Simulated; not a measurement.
ZrMo₂:
```xyz
6
Lattice="0.0000 3.8055 3.8055 3.8055 0.0000 3.8055 3.8055 3.8055 0.0000" Properties=species:S:1:pos:R:3 pbc="T T T"
Zr     5.7083     5.7083     5.7083
Zr     3.8055     3.8055     3.8055
Mo     2.8542     0.9514     2.8542
Mo     0.9514     0.9514     0.9514
Mo     0.9514     2.8542     2.8542
Mo     2.8542     2.8542     0.9514
```

Relaxed with PBE. Special points in fractions of this cell's reciprocal vectors: Γ (0.000, 0.000, 0.000); X (0.500, 0.000, 0.500); U (0.625, 0.250, 0.625); K (0.375, 0.375, 0.750); L (0.500, 0.500, 0.500); W (0.500, 0.250, 0.750).

Task: List the band energies nearest the Fermi level at these points for plane-wave PAW PBE with spin–orbit coupling.

Result: In eV from the Fermi level; about four levels below and three above (degenerate sets whole), none deeper than 8.9 eV; points with the same levels are listed once.

```json
[
 {"k": "Γ", "below": "-0.61 -0.61 -0.61 -0.61", "above": "0.25 0.25 0.31 0.31 0.31 0.31"},
 {"k": "X", "below": "-0.55 -0.55 -0.55 -0.55", "above": "1.33 1.33 1.33 1.33"},
 {"k": "U", "below": "-0.56 -0.56 -0.37 -0.37", "above": "0.24 0.24 0.66 0.66"},
 {"k": "L", "below": "-0.94 -0.94 -0.81 -0.81", "above": "1.26 1.26 1.28 1.28"},
 {"k": "W", "below": "-0.30 -0.30 -0.26 -0.26", "above": "0.55 0.55 0.73 0.73"}
]
```

Space group Fd-3m (cubic Laves (MgCu2 type)). The first step of the workflow began from a Materials Project structure, measured or hypothetical; the Crystallography Open Database files this formula in space group No. 227, but the cells were not matched. Whether it is the stable phase at ambient conditions was not checked. The cell was relaxed with PBE under the symmetry of its start; of distortions, only those at the zone centre were tested. No spin polarisation was allowed.

Potentials: the later of the program's two PAW sets.
